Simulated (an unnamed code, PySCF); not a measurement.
Question: Name substances whose values fall in all of these windows: highest occupied level -7.5 to -5.4 eV (PBE/def2-TZVP, PySCF); atomisation energy 500 to 720 kcal/mol (CCSD(T)/CBS(cc-pVTZ,cc-pVQZ) + [CCSDT(Q) - CCSD(T)]/cc-pVDZ + core + X2C, the unnamed code); orbital gap 4.8 to 6.6 eV (PBE/def2-TZVP, PySCF).

Answer: Several could match; the one computed here: 

```tsv
substance	highest occupied level	atomisation energy	orbital gap	conditions
C2F4 (SMILES FC(F)=C(F)F)	-6.06 eV	589.8 kcal/mol	5.75 eV	gas phase, orbital levels at the B3LYP-D3(BJ)/def2-SVP geometry; atomisation energy at the B3LYP-D3(BJ)/def2-TZVP geometry, electronic, to ground-state atoms. No spin-orbit coupling
```

Stability and synthesis are not judged here.
